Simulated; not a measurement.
CaC2:
Space group I4/mmm (No. 139); a = 3.890 Å, b = 3.890 Å, c = 6.391 Å, α = 90.00°, β = 90.00°, γ = 90.00°

```csv
atom,site,symmetry,x,y,z
Ca,2a,4/mmm,0.0000,0.0000,0.0000
C,4e,4mm,0.0000,0.0000,0.4014
```
(The calculation used a cell of 3 atoms; values per cell refer to that cell.)

Relaxed at zero pressure with PBE in a plane-wave PAW code.

Q: The volume is lowered by 6 % and shape and atoms relax at that volume. What pressure results, and how do the axes share the change?

A: 3.8 GPa; a -2.5 %, b -2.5 %, c -1.1 %; the energy rises by 11 meV/atom.

Q: The gap sampled on the k-mesh is 1.37 eV before. And after?

A: 1.11 eV.

Q: Give the new structure.

A: 
Space group I4/mmm (No. 139); a = 3.7929 Å, b = 3.7929 Å, c = 6.3205 Å, α = 90.00°, β = 90.00°, γ = 90.00°

```
atom  site  symmetry       x       y       z
----  ----  --------  ------  ------  ------
Ca      2a     4/mmm  0.0000  0.0000  0.0000
C       4e       4mm  0.0000  0.0000  0.4005
```

The phase is kept; no other phase was compared at this pressure.

The first step of the workflow began from a Materials Project structure, measured or hypothetical; the Crystallography Open Database copy checked does not list it. COD files the formula under space group No. 2, so this cell is another polymorph or a model. Whether it is the stable phase at ambient conditions was not checked. Symmetry was held in the PBE relaxation; its stability against distortions is not shown here.

Potentials: the later of the program's two PAW sets.
